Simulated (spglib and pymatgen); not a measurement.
A powder of GeP3 is trigonal.

Simulated powder pattern, Mo Kα, λ = 0.71073 Å (kinematic, ideal powder, no thermal factors, no anomalous dispersion; the 18 strongest lines at most, above 1 %, up to 2θ = 45°):

| 2θ (°) | I/Imax (%) |
|---|---|
| 10.38 | 19 |
| 11.62 | 16 |
| 11.90 | 14 |
| 15.60 | 100 |
| 17.26 | 9.0 |
| 19.50 | 12 |
| 20.85 | 32 |
| 23.35 | 35 |
| 24.07 | 13 |
| 26.28 | 8.7 |
| 26.67 | 5.6 |
| 28.21 | 18 |
| 31.16 | 9.2 |
| 31.50 | 12 |
| 33.68 | 11 |
| 36.93 | 14 |
| 39.58 | 11 |
| 43.55 | 6.5 |

Problem. Index the lines and give the lattice centring and cell parameters.

Solution. Centring R, a = 7.024 Å, b = 7.024 Å, c = 10.287 Å, α = 90.00°, β = 90.00°, γ = 120.00°. Lines: 10.38° (0 1 -1 2), 11.62° (1 1 -2 0), 11.90° (0003), 15.60° (2 0 -2 2), 17.26° (1 0 -1 4), 19.50° (1 2 -3 2), 20.85° (0 2 -2 4), 23.35° (2 2 -4 0), 24.07° (2 0 -2 5), 26.28° (2 2 -4 3), 26.67° (1 1 -2 6), 28.21° (0 4 -4 2), 31.16° (0 2 -2 7), 31.50° (4 0 -4 4)+(3 0 -3 6), 33.68° (2 2 -4 6)+(3 2 -5 4), 36.93° (4 2 -6 2), 39.58° (2 4 -6 4)+(1 4 -5 6), 43.55° (2 2 -4 9). The structure behind the pattern has space group R-3m, hexagonal axes (No. 166); the lines alone need not fix it.

Structure: Materials Project mp-7542, relaxed with DFT. (spglib and pymatgen; tolerance 0.01 Å.)
